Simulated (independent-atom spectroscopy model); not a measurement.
Line intensities are computed for a thin foil, without absorption or detector efficiency. Only a fixed set of main lines is modelled (Kα, Kβ; from Sc Lℓ, Lη, Lα, Lβ1-4,6,15, Lγ1-3; from Gd Mα and Mβ, which are rough), and Siegbahn partners within 80 eV are merged at their weighted mean. Lines under 0.5 % are left out. Conditions: 60 keV beam, spectrum up to 10 keV.

**Question.** Every element of the compound shows at least one peak. Which elements are present, and in what ratio?

| energy (keV) | relative intensity |
| --- | --- |
| 2.422 | 100.0 |
| 2.525 | 50.7 |
| 3.335 | 2.0 |
| 3.606 | 0.67 |
| 3.768 | 52.7 |
| 4.029 | 23.5 |
| 4.101 | 9.6 |
| 4.302 | 7.0 |
| 4.572 | 3.2 |
| 4.829 | 2.0 |
| 9.419 | 2.2 |

In this model the signal per atom, relative to the largest, is 1.00 for the peak at 2.422, 0.527 for the peak at 3.768.

**Answer.** BiTe. Assignments: 2.422 Bi Mα1,2, 2.525 Bi Mβ, 3.335 Te Lℓ, 3.606 Te Lη, 3.768 Te Lα1,2, 4.029 Te Lβ1, 4.101 Te Lβ3,4, 4.302 Te Lβ2,15, 4.572 Te Lγ1, 4.829 Te Lγ2,3, 9.419 Bi Lℓ. Intensity over signal per atom gives Bi 100.0/1.00 ≈ 100, Te 52.7/0.527 ≈ 100, in the ratio 1 : 1.
